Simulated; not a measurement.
The cell whose phonons are given is a generated cell of Mg: the first start was made by placing the elements on the sites of a structure type, and the end was not matched to a known phase here, so it may be hypothetical. Known forms of Mg include space group No. 194.

Phonons of a relaxed structure of Mg by density-functional perturbation theory (low response-accuracy setting, no LO–TO term) at Γ and zone-boundary points with q components 0 or ½ of the primitive reciprocal vectors. Level of theory: PBEsol (plane waves to 420 eV, PAW, scalar-relativistic). Γ-centred k-mesh 18×18×16, Fermi–Dirac smearing 0.05 eV. The values are rounded to 5 cm⁻¹; in metals and narrow-gap cells they move by 10 % and more with mesh and smearing.

```
Mg
1.0
    3.07103     0.00000     0.00000
   -1.53551     2.65959     0.00000
    0.00000     0.00000     3.06056
Mg
1
Direct
  0.00000   0.00000   0.00000
```

Space group P6/mmm (No. 191), AFLOW prototype A_hP1_191_a (A_f, as in Sn).

```csv
q,wavenumbers (cm⁻¹; i marks imaginary)
Γ,0 (×3)
"M (½, 0, 0)","120i, 155, 260"
"A (0, 0, ½)","110i (×2), 225"
"L (½, 0, ½)","130, 215, 255"
```

It is dynamically unstable: imaginary modes at M (½, 0, 0) (120i cm⁻¹), A (0, 0, ½) (110i cm⁻¹).

Following the mode at M (½, 0, 0): The pattern moves Mg by 1.00 (largest amplitude of each element, relative to the largest of all) and lowers the symmetry to Pmmn (No. 59) in a cell of 2 atoms. On relaxation it does not go back: it reaches Fm-3m (No. 225), fcc (Cu type), 0.22 eV/atom below the parent; volume -9.3 %.

Space group Fm-3m (No. 225); a = 4.4932 Å, b = 4.4932 Å, c = 4.4932 Å, α = 90.00°, β = 90.00°, γ = 90.00°

| atom | site | symmetry | x | y | z |
|---|---|---|---|---|---|
| Mg | 4a | m-3m | 0.0000 | 0.0000 | 0.0000 |
(The calculation used a cell of 1 atom; values per cell refer to that cell.)

Following the mode at A (0, 0, ½) (one member of a degenerate set): The pattern moves Mg by 1.00 (largest amplitude of each element, relative to the largest of all) and lowers the symmetry to Cmcm (No. 63) in a cell of 2 atoms. On relaxation it does not go back: it reaches P6₃/mmc (No. 194), hcp (Mg type), 0.24 eV/atom below the parent; volume -9.9 %.

Space group P6₃/mmc (No. 194); a = b = 3.166 Å, c = 5.190 Å, α = β = 90.00°, γ = 120.00°

| atom | site | symmetry | x | y | z |
|---|---|---|---|---|---|
| Mg | 2c | -6m2 | 0.3333 | 0.6667 | 0.2500 |

No spin polarisation in the result.
